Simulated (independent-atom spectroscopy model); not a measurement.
Calculated: angle-resolved photoelectron peak ratio of a uniform film on a substrate, with effective attenuation lengths from TPP-2M inelastic mean free paths (nominal band gaps) corrected for elastic scattering by the single-scattering albedo, Dirac-Hartree-Slater cross sections, magic-angle geometry in the dipole approximation. Angles are from the surface normal. Film NiO (6.1 g/cm³) on SrTiO₃ (5.12 g/cm³), photon energy 9251.7 eV, peaks Ni 1s (film) and Ti 1s (substrate).

Attenuation lengths: 1.45 nm for the film peak in the film, 5.60 nm for the substrate peak in the film and 5.83 nm in the substrate.

Q: The model is R = R∞·[1 − exp(−d/(L_f cos θ))]/exp(−d/(L_s cos θ)), with L_f and L_s the lengths of the film and substrate peaks in the film, and R∞ = 1.627 the ratio of the two bulk signals. How thick is the film?

```
emission angle (°)  film/substrate ratio
                 0                  40.4
                10                  42.4
                20                  49.6
                30                  66.4
                40                   108
                45                   153
                50                   241
```

A: d = 18 nm. At normal emission 1 − exp(−d/L_f) = 1.00 and exp(−d/L_s) = 0.0403, which gives R ≈ 40.4.
